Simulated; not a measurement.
Input:

Input:
```yaml
crystal:
  lattice:
    - [0.0, 1.5788918498, 1.5788918498]
    - [1.5788918498, 0.0, 1.5788918498]
    - [1.5788918498, 1.5788918498, 0.0]
  atoms:
    - { symbol: Be, position: [0.0, 0.0, 0.0] }
kpoints:
  mp_grid: { grid: [22, 22, 22] }
  band_path:
    path:
      - [[0.0, 0.0, 0.0], [0.5, 0.0, 0.5], [0.625, 0.25, 0.625]]  # Γ-X-U
      - [[0.375, 0.375, 0.75], [0.0, 0.0, 0.0], [0.5, 0.5, 0.5], [0.5, 0.25, 0.75], [0.5, 0.0, 0.5]]  # K-Γ-L-W-X
    npoints: 18
basis: { xc_grid: 2 }
hamiltonian:
  xc: pbe
  pseudopotentials: { paw: { folder: ./paw }, kind: paw }
scf:
  n_extra_bands: 8
  convergence: { dr2_threshold: 0.0000000001 }
  occupations: { method: gaussian, width: 0.1 }
checkpoint: { write: metal.run }
output:
  forces: true
  stress: true
  eigenvalues: true
  cutoff_correction: 700 eV
  dos:
    e_range: [-15.0, 12.0]
    de: 0.05
    nscf_kmesh: { grid: [34, 34, 34] }
    projected: { site_lists: { cell: [Be] } }
```

Output (shortened):

```
Pseudopotential: Be, paw, valence charge 2
Functional definition: PBE
Crystal: 1 atoms, lattice volume = 7.872 Å³
Basis set: ecut = 420 eV, 169 PW (Γ), exchange–correlation on 30×30×30 points (8 copies of the dense FFT grid, shifted against one another)
Bands: 9, of which v1, the nominal top of the filled ones, is band 1 counted from 1 (0 counted from 0)
Symmetry: 48 space group operations
Space group: Fm-3m (ITA 225), of the structure as read, at distance tolerance 2.0e-5 Å
k-points: 328 of 10648
SCF iter   1: F=—  HF=-92.704520 eV  |F-HF|=—  |Δ(HF+E_count)|=         —  Δρ=5.91e-3  dr2=6.47e-4  ethr=3.10e-3  ⟨swp⟩=3.9  Hψ=17743  notcnv=0  defer=16
preconditioner: auto → none
SCF iter   2: F=—  HF=-92.688231 eV  |F-HF|=—  |Δ(HF+E_count)|=   1.63e-2  Δρ=2.91e-3  dr2=1.55e-4  ethr=3.23e-5  ⟨swp⟩=1.7  Hψ=5807  notcnv=0  defer=111
SCF iter   3: F=—  HF=-92.683816 eV  |F-HF|=—  |Δ(HF+E_count)|=   4.41e-3  Δρ=4.54e-5  dr2=4.48e-8  ethr=7.77e-6  ⟨swp⟩=2.0  Hψ=2445  notcnv=0  defer=111
SCF iter   4: F=—  HF=-92.683829 eV  |F-HF|=—  |Δ(HF+E_count)|=   1.30e-5  Δρ=1.16e-5  dr2=3.10e-9  ethr=2.24e-9  ⟨swp⟩=2.0  Hψ=2454  notcnv=0  defer=111
SCF iter   5: F=-92.683829 eV  HF=-92.683829 eV  |F-HF|=3.69e-13  |Δ(HF+E_count)|=   3.44e-9  Δρ=3.43e-7  dr2=5.42e-12  ethr=5.00e-12  ⟨swp⟩=5.0  Hψ=12721  notcnv=0
SCF 1 converged in 5 iterations: F = -92.683829 eV  dr2 = 5.42e-12
NSCF: frozen V_eff on 110 k-points
NSCF: frozen V_eff on 1059 k-points
SCF converged after 5 iterations
Stability not checked: this state was not tested for a lower state beside it, because too few of the mixer's solves of this state at the end of the SCF gave a …
Free energy (F): -92.683829 eV
Harris-Foulkes:  -92.683829 eV  (|F-HF|=3.69e-13)
Internal energy: -92.683433 eV  (E = F + TS)
E sigma→0 (E₀):  -92.683631 eV
Entropy (-TS):   -0.000396 eV (-0.396 meV/atom)
Estimated correction to a cutoff of 700 eV: -0.000185 eV
Fermi energy:    8.722290 eV
--- Per-component energies (eV) ---
  E_band       = 6.257967
  E_kinetic    = 21.545707
  E_local      = 3.251298  (includes V_loc(G=0)·N_el)
  E_nonlocal   = 3.689918
  E_hartree    = 0.020187
  E_xc         = -20.441892
  E_vxc        = -20.727131  (∫ρ·V_xc dr)
  E_paw        = -58.934267  (= ΣΔE_a)
  E_vpaw       = -1.542199  (= ΣTr[D̂ρ^β])
  E_aug_tail   = -0.000001  (compensation charges beyond the density's cutoff)
  E_ewald      = -41.814383
  E_smearing   = -0.000396  (= −TS)
  E_closure    = 0.000000  (closes the sum)
  Σ components = -92.683829   (vs F -92.683829, Δ=0.00e0)
  [band-id]    e_kinetic+e_local+e_nonlocal+2·e_hartree+e_vxc+e_vpaw+e_augmentation_tail = 6.257967   (vs E_band 6.257967, Δ=-1.00e-7)
--- Forces (eV/Å), atoms counted from 1 ---
  atom   1  Be     0.00000000     0.00000000     0.00000000
  max |Σ_I F_I| component: 0.0 eV/Å
--- Stress (GPa, compression-positive) ---
        0.001006       0.000000       0.000000
        0.000000       0.001006       0.000000
        0.000000       0.000000       0.001006
  P = ⅓ Tr σ = 0.0010 GPa (0.010 kbar)
--- Band table (eV; the first three rows and the last of 328) ---
  k-point 0: bands = ["-3.2156", "28.1007", "28.1007", "28.1007", "37.7601", "37.7601", "37.7601", "40.0626", "48.7931"]
  k-point 1: bands = ["-3.1471", "27.5435", "27.9812", "27.9812", "36.8273", "37.9905", "37.9905", "41.7444", "47.5234"]
  k-point 2: bands = ["-2.9417", "26.0075", "27.6634", "27.6634", "36.0701", "38.5994", "38.5994", "44.3817", "45.9468"]
  k-point 327: bands = ["8.9915", "10.2991", "11.8019", "18.8656", "34.0398", "37.5743", "41.4030", "47.9109", "60.0006"]
```

Cost: roughly 6 core-seconds on shared cores.

The start of the workflow was typed in or built on a structure type; neither database checked (COD, Materials Project) lists it. It is not the phase usual at ambient conditions (space group No. 194). The PBE relaxation kept the symmetry of its start; whether a distortion lowers the energy is not shown.

Potentials: the earlier of the program's two PAW sets.

The program is a plane-wave DFT code.
